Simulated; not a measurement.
Task: Each is relaxed and computed with plane-wave PAW PBE. Which is the only one that PBE leaves without a gap?
A. InP, Pm-3n (In on 6c, P on 6d)
B. CdTe, zinc blende
C. InSb, zinc blende
D. BAs, zinc blende

Result: C, InSb, zinc blende. InSb: no gap (PBE's error: real InSb is a narrow-gap semiconductor); InP: gap 0.50 eV (direct); CdTe: gap 0.58 eV (direct); BAs: gap 1.20 eV (indirect). Typed or built starts, not in the databases checked: InP, Pm-3n (In on 6c, P on 6d). Not the usual ambient phase: InP, Pm-3n (In on 6c, P on 6d). All cells were relaxed under the symmetry of their starts (and spin orders); stability against distortions was not tested throughout. Spin–orbit coupling is left out wherever it is not named.

Potentials: the later of the program's two PAW sets.
